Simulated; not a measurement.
NdTe:
```
NdTe
1.0
    0.00000     3.26588     3.26588
    3.26588     0.00000     3.26588
    3.26588     3.26588     0.00000
Nd Te
1 1
Cartesian
  0.00000   0.00000   0.00000
  3.26588   3.26588   3.26588
```
The run started spin-polarised and ended ferromagnetic.

Relaxed with r²SCAN. Special points in fractions of this cell's reciprocal vectors: Γ (0.000, 0.000, 0.000); X (0.500, 0.000, 0.500); U (0.625, 0.250, 0.625); K (0.375, 0.375, 0.750); L (0.500, 0.500, 0.500); W (0.500, 0.250, 0.750).

Question: List the band energies nearest the Fermi level at these points for r²SCAN in a plane-wave PAW code.

Answer: In eV from the Fermi level; about four levels below and three above (degenerate sets whole), none deeper than 8.9 eV; points with the same levels are listed once.

```csv
k,below,above
Γ ↑,-2.40 -2.40 -0.48 -0.18 -0.18,0.39 0.52 0.52 0.52
X ↑,-1.06 -0.45 -0.41 -0.28,0.05 2.08 2.23
U ↑,-0.53 -0.45 -0.40 -0.14,0.49 2.14 2.27
K ↑,-0.48 -0.45 -0.40 -0.04,0.29 2.13 2.25
L ↑,-0.48 -0.46 -0.41 -0.06,1.84 2.19 2.25
W ↑,-0.50 -0.44 -0.39 -0.10,1.25 1.49 2.24
Γ ↓,-2.28 -2.28 -2.28,1.06 1.07 1.07
X ↓,-3.92 -2.85 -2.85 -0.58,2.77 3.26 3.31
U ↓,-3.95 -3.79 -3.27,0.65 3.08 3.24
K ↓,-3.95 -3.79 -3.27,0.64 3.07 3.24
L ↓,-5.14 -3.64 -3.64,2.20 3.18 3.26
W ↓,-3.89 -3.62 -3.62,1.70 1.74 3.10
```

Space group Fm-3m (rock salt). The workflow started from a Materials Project entry (that database holds measured and hypothetical structures alike); the Crystallography Open Database files this formula in space group No. 225, but the cells were not matched. Its standing as an ambient phase is unchecked. The cell keeps a stress of up to 0.3 GPa. The r²SCAN relaxation kept the symmetry of its start; its stability against distortions is not shown here. Spin order of the final state: ferromagnetic, the only order run, not a proven ground state. The cell computed holds one magnetic atom, so no antiferromagnetic order was within reach. Caveat: open 4f shells can settle in a state that is not the lowest. Other orbital occupations within this spin state were not tried. No Hubbard U is applied. Point labels and valley counts follow the cell and symmetry of the run, lower than the named group. Spin–orbit coupling is left out wherever it is not named.

Potentials: the later of the program's two PAW sets.
